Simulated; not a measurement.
IrO$_{2}$:
```
CELL_PARAMETERS angstrom
      4.48691     0.00000     0.00000
      0.00000     4.48691     0.00000
      0.00000     0.00000     3.16222
ATOMIC_POSITIONS crystal
  Ir 0.00000 0.00000 0.00000
  Ir 0.50000 0.50000 0.50000
  O  0.30871 0.30871 0.00000
  O  0.80871 0.19129 0.50000
  O  0.19129 0.80871 0.50000
  O  0.69129 0.69129 0.00000
```

Relaxed with r²SCAN. Special points in fractions of this cell's reciprocal vectors: Γ (0.000, 0.000, 0.000); X (0.000, 0.500, 0.000); M (0.500, 0.500, 0.000); Z (0.000, 0.000, 0.500); R (0.000, 0.500, 0.500); A (0.500, 0.500, 0.500).

**Question.** List the band energies nearest the Fermi level at these points for r²SCAN in a plane-wave PAW code.

**Answer.** In eV from the Fermi level; about four levels below and three above (degenerate sets whole), none deeper than 8.9 eV; points with the same levels are listed once.

```csv
k,below,above
Γ,-2.47 -2.47 -2.46 -2.40 -2.23,1.13 1.29 4.66 4.66
X,-1.33 -1.33 -0.30 -0.30,4.06 4.06 4.07 4.07
M,-2.55 -2.55 -2.43 -2.43,0.21 0.21 2.94 2.94
Z,-2.05 -2.05 -0.72 -0.72,0.26 0.26 2.71 2.71
R,-2.80 -2.80 -1.95 -1.95,0.56 0.56 1.53 1.53
A,-1.26 -1.26 -0.50 -0.50,2.66 2.66 3.69 3.69
```

Space group P4_2/mnm (rutile). Symmetry was held in the r²SCAN relaxation; of distortions, only those at the zone centre were tested. No spin polarisation was allowed. The volume moved by -15 % from the start of the relaxation. Spin–orbit coupling is left out wherever it is not named.

Potentials: the later of the program's two PAW sets.
